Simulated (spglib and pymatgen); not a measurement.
Total pair distribution g(r) of the ideal crystal, all pairs weighted alike, broadened by a Gaussian of σ = 0.08 Å:

| r (Å) | g(r) |
|---|---|
| 1.1 | 0.00 |
| 1.2 | 0.07 |
| 1.3 | 1.25 |
| 1.4 | 4.75 |
| 1.5 | 3.81 |
| 1.6 | 0.65 |
| 1.7 | 0.02 |
| 1.8 | 0.00 |
| 1.9 | 0.00 |
| 2.0 | 0.00 |
| 2.1 | 0.00 |
| 2.2 | 0.00 |
| 2.3 | 0.17 |
| 2.4 | 1.67 |
| 2.5 | 3.48 |
| 2.6 | 1.53 |
| 2.7 | 0.23 |
| 2.8 | 0.75 |
| 2.9 | 1.28 |
| 3.0 | 0.46 |
| 3.1 | 0.04 |
| 3.2 | 0.04 |
| 3.3 | 0.23 |
| 3.4 | 0.30 |
| 3.5 | 0.36 |
| 3.6 | 1.76 |
| 3.7 | 2.72 |
| 3.8 | 2.06 |
| 3.9 | 0.93 |
| 4.0 | 0.18 |
| 4.1 | 0.63 |
| 4.2 | 1.56 |
| 4.3 | 1.96 |
| 4.4 | 2.32 |
| 4.5 | 1.36 |
| 4.6 | 0.22 |
| 4.7 | 0.01 |
| 4.8 | 0.04 |
| 4.9 | 0.51 |
| 5.0 | 2.13 |
| 5.1 | 3.25 |
| 5.2 | 1.92 |
| 5.3 | 0.55 |
| 5.4 | 0.44 |
| 5.5 | 0.72 |
| 5.6 | 0.30 |
| 5.7 | 0.23 |
| 5.8 | 0.32 |
| 5.9 | 0.26 |
| 6.0 | 0.63 |

**Question.** Which structure gives this pair distribution?
A. BN, R3m, hexagonal axes (No. 160), a = b = 2.5022 Å, c = 10.1188 Å, α = β = 90.00°, γ = 120.00°
B. BN, F-43m (No. 216), a = b = c = 3.6260 Å, α = β = γ = 90.00°
C. BN, P6₃mc (No. 186), a = b = 2.5539 Å, c = 4.2268 Å, α = β = 90.00°, γ = 120.00°

**Answer.** A, BN, R3m, hexagonal axes (No. 160), a = b = 2.5022 Å, c = 10.1188 Å, α = β = 90.00°, γ = 120.00°

Other candidates: BN, DFT-relaxed, Materials Project mp-1639; BN, DFT-relaxed, Materials Project mp-2653.

Coordinates from mp-13150 of the Materials Project (computed, not measured). (spglib and pymatgen; tolerance 0.01 Å.)
